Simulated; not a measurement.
Trial structure of MgSe2, not yet relaxed:

Space group P6/mmm (No. 191). a = 3.500 Å, b = 3.500 Å, c = 6.660 Å, α = 90.00°, β = 90.00°, γ = 120.00°
| atom | site | symmetry | x | y | z |
| --- | --- | --- | --- | --- | --- |
| Mg | 1b | 6/mmm | 0.0000 | 0.0000 | 0.5000 |
| Se | 2e | 6mm | 0.0000 | 0.0000 | 0.1606 |

Computed with an electronic-structure code, DFT PBE, scalar-relativistic, plane waves, PAW. Plane waves to 420 eV, a k mesh through Γ of 6×6×4 on the computed 3-atom cell and Gaussian smearing (0.10 eV); no spin polarisation.

Energies over the elements count from the elements' standard structures at the same level, with no fitted energy shifts.

Question: How far from equilibrium is it?

Answer: The pressure is 15.4 GPa (the mean over three directions, positive in compression), the largest force is 0.81 eV/Å, and the energy is +0.65 eV/atom against the elements. The shortest distance is 2.14 Å.

Question: Is it a good guess?

Answer: A rough one: relaxing gains about 0.41 eV/atom (the start's value is from the coarse mesh, so the gain is rough) in 16 ionic steps and ends at +0.24 eV/atom on the finer mesh. The symmetry stays P6/mmm (No. 191). The volume per atom grows by 12.6 %, from 23.5 to 26.5 Å³. The shortest distance goes from 2.14 Å (Se–Se) to 2.23 Å (Se–Se). The ratio c/a of the conventional cell changes by a factor of 1.23. Conventional cell: a = 3.395 Å, c = 7.966 Å. Mg has 2 Se at 2.87 Å and 6 Mg at 3.39 Å; Se is surrounded by 1 Se at 2.23 Å and 1 Mg at 2.87 Å.

The last run used an 18×18×6 mesh (in the run's order of axes) for its 3-atom cell and Gaussian smearing of 0.10 eV. The reference form of Se is held partly by dispersion forces, which this level lacks. The relaxation can't lower the symmetry of the start, and the grade says only how near the guess is to its own end. Symmetry constrained the relaxation, so the result can be a saddle point. Another cell of MgSe2 relaxed alike, in Pa-3 (a Materials Project cell), lies 1.07 eV/atom lower, so this cell isn't the stable form at this level.

Wall times, where recorded: PBE single point (3 atoms), 2.3 s; PBE cell relaxation (3 runs, 3 to 12 atoms), 27 to 91 s each. They ran on one thread of Arm Neoverse V2. Launch command: `dft run input.yaml --threads 1 --pin off --max-ram 2560MiB --backend cpu --events-out ev --progress --plain --runs-dir out`. Each time covers all that its run computed. The hosts were shared, and the program was a development build.
